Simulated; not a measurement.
This input for NaFeO2-type LiAcS2 was spoiled on purpose:

```yaml
crystal:
  lattice:
    - [2.132215462785, 1.231035171409, 6.0925677037]
    - [-2.132215462785, 1.231035171409, 6.0925677037]
    - [0.0, -2.462070342818, 6.0925677037]
  atoms:
    - { symbol: Li, position: [0.5, 0.5, 0.5] }
    - { symbol: Ac, position: [0.0, 0.0, 0.0] }
    - { symbol: S, position: [0.2447493923, 0.2447493923, 0.2447493923] }
    - { symbol: S, position: [0.7552506077, 0.7552506077, 0.7552506077] }
basis:
  ecutwfc: 600
  ecutrho_ratio: 5
kpoints:
  mp_grid: { grid: [6, 6, 6] }
hamiltonian:
  xc: pbesol
scf:
  occupations: { method: gaussian, width: 0.05 }
  max_iter: 50
output:
  forces: true
  stress: true
total_charge: -6
```

Launched as:
```sh
dft run input.yaml --threads 4 --pin off --max-ram 4096MiB --backend cpu --events-out ev --progress --plain --runs-dir out
```

Problem. What is wrong with it?

Solution. A charge that the system can't hold. Against the sound input: total_charge: -6 (the cap on iterations is only a precaution).

What the program printed:

SCF trace (energy estimate counted from the last row):
```tsv
iteration	ΔE (eV)	density residual (eV)
1	-68.120	2.09e2
2	-21.202	7.09e1
3	-0.285	7.88e-1
4	-0.014	4.80e-2
5	-1.7e-03	5.06e-3
6	-8.3e-05	1.08e-4
7	-6.8e-05	7.40e-6
8	-1.0e-06	7.71e-7
9	0.000	1.93e-8
```

```
SCF 1 converged in 9 iterations: F = -17774.060924 eV  dr2 = 1.93e-8
SCF converged after 9 iterations
Free energy (F): -17774.060924 eV
E sigma→0 (E₀):  -17774.058899 eV
Entropy (-TS):   -0.004051 eV (-1.013 meV/atom)
Fermi energy:    11.366447 eV
--- Forces (eV/Å), atoms counted from 1 ---
  atom   1  Li     0.00000000     0.00000000     0.00000000
  atom   2  Ac     0.00000000     0.00000000     0.00000000
  atom   3  S      0.00000000     0.00000000    -0.46484365
  atom   4  S      0.00000000     0.00000000     0.46484365
--- Stress (GPa, compression-positive) ---
      -27.585626       0.000000       0.000000
        0.000000     -27.585626       0.000000
        0.000000       0.000000     -30.424988
  P = ⅓ Tr σ = -28.5321 GPa (-285.321 kbar)
```

The run converged all the same; its pressure of -29 GPa shows the fault against the sound run's. The net charge is balanced by a uniform background. Cost: 5.4 s on 4 threads of Arm Neoverse N1, on a shared host, peak memory 0.65 GiB. The run before the change (PBEsol, 600 eV, 6×6×6 mesh) gave:

```tsv
run	P (GPa)	gap on the mesh (eV)	cell moment (μB)	largest force component (eV/Å)
sound	-0.1	2.20	–	0.000
spoiled	-28.5	metal	–	0.465
```

The structure was built from a prototype; whether the compound forms in it isn't claimed.

Of that run: Semilocal functionals underestimate band gaps, commonly by a third or more.
